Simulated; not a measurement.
The relaxed structure here is a generated cell of TePb: the first start was made by placing the elements on the sites of a structure type, and the end was not matched to a known phase here, so it may be hypothetical. Known forms of TePb include space group No. 225.

A relaxed structure of TePb. Space group P-6m2 (No. 187), AFLOW prototype AB_hP2_187_d_a (B_h, as in WC). Calculation: PBEsol (plane waves to 420 eV, PAW, scalar-relativistic).

```xyz
2
Lattice="4.3372 0.0000 0.0000 -2.1686 3.7561 0.0000 0.0000 0.0000 4.1432" Properties=species:S:1:pos:R:3 pbc="T T T"
Pb     0.0000     0.0000     0.0000
Te     2.1686     1.2520     2.0716
```

For TePb, the volume per atom is 33.75 Å³ and the band gap comes out as zero (metallic). The density of states at the Fermi level comes out as about 0.33 states/eV/atom (0.05 eV Fermi–Dirac broadening, 12×12×11 k-mesh). The shortest distances is Pb–Te 3.25 Å and the k-mesh is 12×12×11.

Band energies at high-symmetry points (eV from the Fermi level; labels of this space group; no spin-orbit coupling), from −5 eV up to 2.3 eV:

```tsv
point	energies
Γ	-2.05 -1.07 -1.07
M	-2.33 -1.78 -0.64 1.93
K	-3.92 -0.35 0.33 1.63
A	-0.21 -0.21 0.23 1.25
L	-3.96 -3.93 -0.79 1.32
H	-3.96 -3.80 -2.08 -0.73
```

No spin polarisation in the result.

The run could not lose the symmetry of its start, so the end can be a saddle point.

All atoms sit on sites fixed by symmetry, so only the cell could relax.
